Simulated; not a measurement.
# Calculated with an electronic-structure code: CaMg5, relaxation

The command:

```bash
dft run input.yaml --threads 2 --pin off --max-ram 2560MiB --backend cpu --events-out ev --progress --plain --runs-dir out
```

input.yaml:

```yaml
crystal:
  lattice:
    - [0.0, 3.698192, 3.698192]
    - [3.698192, 0.0, 3.698192]
    - [3.698192, 3.698192, 0.0]
  atoms:
    - { symbol: Mg, position: [0.25, 0.25, 0.25] }
    - { symbol: Ca, position: [0.0, 0.0, 0.0] }
    - { symbol: Mg, position: [0.625, 0.625, 0.625] }
    - { symbol: Mg, position: [0.125, 0.625, 0.625] }
    - { symbol: Mg, position: [0.625, 0.625, 0.125] }
    - { symbol: Mg, position: [0.625, 0.125, 0.625] }
  symmetry: { tolerance: 0.0003 }
kpoints:
  mp_grid: { grid: [8, 8, 8], shift: [0, 0, 0] }
magnetization:
  spin_polarized: false
scf:
  occupations: { method: fermi_dirac }
  lower_state_search: "off"
hamiltonian:
  pseudopotentials: { kind: paw }
  xc: pbe
basis:
  ecutwfc: 420
  fft_grid_basis: typed
relax:
  max_steps: 60
  cell: { p_target: 0.0 }
output:
  forces: true
  stress: true
  eigenvalues: true
  bader: true
  populations: true
  elf: true
  write_potential: true
  volumetric_format: npy
  dos:
    e_range: [-12, 8]
    de: 0.05
    projected: { site_lists: { Ca: [Ca], Mg: [Mg] } }
checkpoint:
  read: saved_state
```

Origin of the cell: a known structure type with other elements, at an estimated volume, so it need not be a known compound.

The smearing width isn't typed, so it takes its default of 0.1 eV.

The saved state is a converged single point of the same cell.

Steps («new basis» is an SCF on plane waves selected anew at the same cell):

```
step  ΔF (meV/atom)  max force component (eV/Å)  P (GPa)  volume (Å³)  SCF iterations   step was
   1            0.0                       0.068    31.26       101.16               6   accepted
   2         -370.8                       0.001    16.05       116.68               6   accepted
   3         -562.6                       0.001     6.47       133.72               6   accepted
   4         -619.9                       0.000     1.42       148.32               6   accepted
   5         -623.7                       0.000     0.17       153.02               5   accepted
   6         -623.8                       0.000     0.00       153.68               4   accepted
   7         -630.7                       0.000     0.51       153.68               7  new basis
   8         -631.3                       0.000     0.07       155.80               4   accepted
   9         -631.3                       0.000     0.00       156.16               4   accepted
  10         -631.3                       0.000     0.00       156.16               4  new basis
```

Before:

Space group F-43m (No. 216); the run's cell has a = 5.230 Å, b = 5.230 Å, c = 5.230 Å, α = 60.00°, β = 60.00°, γ = 60.00°. Shortest distances: Mg–Mg 2.62 Å, Ca–Mg 3.07 Å.

After:

Space group F-43m (No. 216); the run's cell has a = 6.045 Å, b = 6.045 Å, c = 6.045 Å, α = 60.00°, β = 60.00°, γ = 60.00°. Shortest distances: Mg–Mg 3.02 Å, Ca–Mg 3.54 Å.

```
CELL_PARAMETERS angstrom
0.00000 4.27415 4.27415
4.27415 0.00000 4.27415
4.27415 4.27415 0.00000
ATOMIC_POSITIONS crystal
Mg 0.25000 0.25000 0.25000
Ca 0.00000 0.00000 0.00000
Mg 0.62497 0.62497 0.62497
Mg 0.12510 0.62497 0.62497
Mg 0.62497 0.62497 0.12510
Mg 0.62497 0.12510 0.62497
```

```
Free energy lowered by                                                                 : 631.3 meV/atom
Volume change                                                                          : 54.38 %
Final pressure                                                                         : 0.00 GPa
Relaxation steps listed                                                                : 10
Formation energy (elements under the same functional, gases as molecules, uncorrected) : -0.025 eV/atom
```

Caveats: the relaxation held the start's symmetry, so the end may be a saddle point.

It ran for 2.4 min on 2 threads of Arm Neoverse N1, with other jobs on the host, peak memory 0.54 GiB, from a saved density.
